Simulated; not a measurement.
Consider the following.

YOF:
```yaml
crystal:
  lattice:
    - [1.88711, 1.08952, 6.27304]
    - [-1.88711, 1.08952, 6.27304]
    - [0.00000, -2.17904, 6.27304]
  atoms:
    - { symbol: Y, position: [0.74126, 0.74126, 0.74126] }
    - { symbol: Y, position: [0.25874, 0.25874, 0.25874] }
    - { symbol: O, position: [0.62153, 0.62153, 0.62153] }
    - { symbol: O, position: [0.37847, 0.37847, 0.37847] }
    - { symbol: F, position: [0.13015, 0.13015, 0.13015] }
    - { symbol: F, position: [0.86985, 0.86985, 0.86985] }
```

This is the PBEsol-relaxed structure. Cartesian axes are those of the cell as given.

Question: All from DFT-PBEsol with PAW potentials, unless another level is named. Predict the band gap.

Answer: 4.96 eV (smallest direct gap 4.96 eV).

Question: And the HSE06 gap on the PBEsol cell?

Answer: 6.68 eV.

Question: Give the valence-band maximum.

Answer: off the standard path, at k = (-0.047, 0.281, -0.380) in fractions of the reciprocal vectors.

Space group R-3m. The first step of the workflow began from a Materials Project structure, measured or hypothetical; the Crystallography Open Database files this formula in space group No. 166, but the cells were not matched. Whether it is the stable phase at ambient conditions was not checked. Symmetry was held in the PBEsol relaxation; its stability against distortions is not shown here. The run is not spin-polarised. Spin–orbit coupling is left out wherever it is not named.

Potentials: the earlier of the program's two PAW sets. The files were generated under PBE; for other functionals the program regenerates the frozen cores, and for LDA and PBEsol the local potential too.
